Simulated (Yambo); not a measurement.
```
CELL_PARAMETERS angstrom
      3.15430     0.00000     0.00000
     -1.57715     2.73170     0.00000
      0.00000     0.00000    16.10000
ATOMIC_POSITIONS crystal
  S  0.66667 0.33333 0.90263
  S  0.66667 0.33333 0.09737
  Mo 0.00000 0.00000 0.00000
```

Response from Yambo on PBE (Quantum ESPRESSO, PseudoDojo norm-conserving, 80 Ry, without SOC) bands: 24×24×1 mesh, 38 bands, 2 Ry local-field block, 0.2 eV broadening.

Give the static in-plane polarisability without and with local fields.


| field along | α(0), independent particles (Å) | α(0), RPA with local fields (Å) | screening length 2πα (Å) |
|---|---|---|---|
| x | 7.20 | 6.90 | 43.4 |
Electronic (clamped-ion) response only. PBE gaps are usually too small, which raises these values. Convergence of the RPA response with its 24×24×1 mesh was not tested.

Geometry relaxed with PBE+D3(BJ).
